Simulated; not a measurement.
KF (rock salt, Fm-3m) at seven volumes, PBEsol in a plane-wave PAW code, scaled uniformly. One row is withheld.

```
V (Å³/atom)  P (GPa)  gap on the k-mesh (eV)
-----------  -------  ----------------------
16.998          3.95                    6.66
17.558             ?                       ?
18.119          1.09                    6.31
18.679          0.00                    6.15
19.239         -0.91                    6.00
19.800         -1.67                    5.87
20.360         -2.31                    5.74
```

Question: Fit the shown pressures and predict the withheld one.

Answer: Third-order Birch–Murnaghan: P = (3/2)B₀(x^(7/2) − x^(5/2))[1 + (3/4)(B′ − 4)(x − 1)] with x = (V₀/V)^(2/3). Least squares on the six rows gives V₀ = 18.680 Å³/atom, B₀ = 33.15 GPa, B′ = 4.94. At V = 17.558, x = 1.0422 and P = 2.39 GPa. The run itself gave 2.39 GPa.

Question: Do the same for the gap.

Answer: A parabola in y = ln(V/V₀) gives E_g = 6.15 + (-5.1)y + (4)y² eV; at y = -0.0619 that is 6.48 eV. The run gave 6.48 eV.

The cell was relaxed with PBEsol under the symmetry of its start.

Potentials: the earlier of the program's two PAW sets. The files were generated under PBE; for other functionals the program regenerates the frozen cores, and for LDA and PBEsol the local potential too.
